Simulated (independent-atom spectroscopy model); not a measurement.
X-ray reflectivity of La₂O₃ / Al₂O₃

Simulated: specular X-ray reflectivity by Parratt recursion with Névot-Croce roughness and Henke factors; no beam divergence or background; θ is the grazing angle of incidence, not 2θ. Photon energy 8047.8 eV; layers from the top.

```tsv
layer	density (g/cm³)	thickness (nm)	roughness of its top (nm)
La₂O₃	6.07	8.15	0.75
Al₂O₃	3.95	substrate	0.22
```

(θ (°), log₁₀ R): (0.100, -0.04), (0.150, -0.07), (0.200, -0.10), (0.250, -0.15), (0.300, -0.48), (0.350, -0.77), (0.400, -1.04), (0.450, -1.33), (0.500, -1.65), (0.550, -2.02), (0.600, -2.42), (0.650, -2.76), (0.700, -2.89), (0.750, -2.88), (0.800, -2.87), (0.850, -2.91), (0.900, -3.00), (0.950, -3.16), (1.000, -3.39), (1.050, -3.69), (1.100, -4.09), (1.150, -4.52), (1.200, -4.59), (1.250, -4.38), (1.300, -4.23), (1.350, -4.18), (1.400, -4.21), (1.450, -4.32), (1.500, -4.50), (1.550, -4.77), (1.600, -5.19), (1.650, -5.95), (1.700, -7.12), (1.750, -5.81), (1.800, -5.43), (1.850, -5.27), (1.900, -5.22), (1.950, -5.26), (2.000, -5.37), (2.050, -5.54), (2.100, -5.77), (2.150, -6.03), (2.200, -6.23), (2.250, -6.23), (2.300, -6.14), (2.350, -6.05), (2.400, -6.01), (2.450, -6.01), (2.500, -6.06), (2.550, -6.14)

The reflectivity stays below one half from 0.3° on. Away from its ends the grid shows 4 minima deeper than 0.02 in log₁₀ R, and log₁₀ R is -6.1 at 2.55°.
